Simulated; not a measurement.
Ga2BiAs:
```
Ga2BiAs
1.0
    2.11667     1.22206     6.97311
   -2.11667     1.22206     6.97311
    0.00000    -2.44412     6.97311
Ga Bi As
2 1 1
Direct
  0.88297   0.88297   0.88297
  0.36798   0.36798   0.36798
  0.49895   0.49895   0.49895
  0.00011   0.00011   0.00011
```

Relaxed with PBEsol. Special points in fractions of this cell's reciprocal vectors: Γ (0.000, 0.000, 0.000); T (0.500, 0.500, 0.500); H2 (0.813, 0.187, 0.500); H0 (0.500, -0.187, 0.187); L (0.500, 0.000, 0.000); S0 (0.344, -0.344, 0.000); S2 (0.656, 0.000, 0.344); F (0.500, 0.000, 0.500).

Question: List the band energies nearest the Fermi level at these points for PBEsol (plane waves, PAW).

Answer: In eV from the Fermi level; about four levels below and three above (degenerate sets whole), none deeper than 8.9 eV; points with the same levels are listed once.

```csv
k,below,above
Γ,-1.76 -1.76 -1.37 -0.47,0.22 0.22 0.23
T,-1.66 -1.66 -0.35 -0.14 -0.14,1.16 3.46 3.46
H2,-4.14 -3.55 -2.60 -2.11,1.47 1.70 3.84
L,-3.59 -3.28 -2.78 -1.64,0.93 1.90 3.54
S0,-4.20 -3.54 -2.67 -2.12,1.29 2.39 3.37
F,-2.93 -1.40 -1.15 -0.20,0.79 0.91 3.81
```

Space group R3m. The first step of the workflow began from a Materials Project structure, measured or hypothetical; the Crystallography Open Database copy checked does not list it. Whether it is the stable phase at ambient conditions was not checked. The PBEsol relaxation kept the symmetry of its start; of distortions, only those at the zone centre were tested. Spin–orbit coupling is left out wherever it is not named.

Potentials: the later of the program's two PAW sets.
